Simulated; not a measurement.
Relaxed-ion elastic tensor of CaF₂ in space group P6_3/mmc (No. 194; Ca on 2c, F on 4f) in GPa (Voigt order), DFT-PBEsol with PAW potentials; density 3.16 g/cm³, 13.66 Å³ per atom.

|  | 1 | 2 | 3 | 4 | 5 | 6 |
|---|---|---|---|---|---|---|
| 1 | 92.3 | 61.2 | 65.7 | 0.0 | 0.0 | 0.0 |
| 2 | 61.2 | 92.3 | 65.7 | 0.0 | 0.0 | 0.0 |
| 3 | 65.7 | 65.7 | 120 | 0.0 | 0.0 | 0.0 |
| 4 | 0.0 | 0.0 | 0.0 | -1.0 | 0.0 | 0.0 |
| 5 | 0.0 | 0.0 | 0.0 | 0.0 | -1.0 | 0.0 |
| 6 | 0.0 | 0.0 | 0.0 | 0.0 | 0.0 | 15.5 |

Problem. Is the crystal mechanically stable?

Solution. On the edge, within the error: the smallest eigenvalue of C is -1.0 GPa.

The start of the workflow was typed in or built on a structure type; neither database checked (COD, Materials Project) lists it. It is not the phase usual at ambient conditions (space group No. 225). Symmetry was held in the PBEsol relaxation; of distortions, only those at the zone centre were tested, and some modes there are weakly imaginary.

Potentials: the earlier of the program's two PAW sets. The files were generated under PBE; for other functionals the program regenerates the frozen cores, and for LDA and PBEsol the local potential too.
